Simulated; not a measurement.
An input:

Input:
```yaml
crystal:
  lattice:
    - [4.1975036808, 0.0, 0.0]
    - [-2.0987518404, 3.63514482, 0.0]
    - [0.0, 0.0, 6.8318541909]
  atoms:
    - { symbol: Cd, position: [0.6666666667, 0.3333333333, 0.5002580732] }
    - { symbol: Cd, position: [0.3333333333, 0.6666666667, 0.0002580732] }
    - { symbol: S, position: [0.6666666667, 0.3333333333, 0.8767419268] }
    - { symbol: S, position: [0.3333333333, 0.6666666667, 0.3767419268] }
kpoints:
  mp_grid: { grid: [8, 8, 4] }
basis: { xc_grid: 2 }
hamiltonian:
  xc: pbe
  pseudopotentials: { paw: { folder: ./paw }, kind: paw }
scf:
  occupations: { method: gaussian, width: 0.01 }
relax:
  f_tol: 0.01
  max_steps: 60
  cell: { stress_tol: 0.008 }
output: { eigenvalues: true }
```

Problem. How many symmetry operations and irreducible k-points will the run report?

Solution. 12 operations, 30 of 256 k-points.

Problem. With a cutoff of 420 eV, how many plane waves at Γ?

Solution. 1985.

It took about 40 core-seconds (a rough figure) on shared server cores.

Space group P6_3mc (wurtzite). Symmetry was held in the PBE relaxation.

Potentials: the earlier of the program's two PAW sets.

The program is a plane-wave DFT code.
